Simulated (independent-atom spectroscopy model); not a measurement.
Angle-resolved photoemission from 1.3 nm LiF on Al₂O₃

Model calculation of the angle-resolved photoelectron peak ratio of a uniform film on a substrate, with effective attenuation lengths from TPP-2M inelastic mean free paths (nominal band gaps) corrected for elastic scattering by the single-scattering albedo, Dirac-Hartree-Slater cross sections, magic-angle geometry in the dipole approximation. Angles are from the surface normal. Film LiF (2.6 g/cm³) on Al₂O₃ (3.95 g/cm³), photon energy 1486.7 eV, peaks F 1s (film) and O 1s (substrate).

Attenuation lengths: 2.95 nm for the film peak in the film, 3.43 nm for the substrate peak in the film and 2.06 nm in the substrate.

The ratio is R = R∞·[1 − exp(−d/(L_f cos θ))]/exp(−d/(L_s cos θ)), with L_f and L_s the first two lengths and R∞ = 1.882 the ratio of the bulk signals, which holds the third.

| emission angle (°) | film/substrate ratio |
| --- | --- |
| 0 | 0.979 |
| 10 | 0.997 |
| 20 | 1.05 |
| 30 | 1.16 |
| 40 | 1.35 |
| 45 | 1.49 |
| 50 | 1.68 |
| 55 | 1.95 |
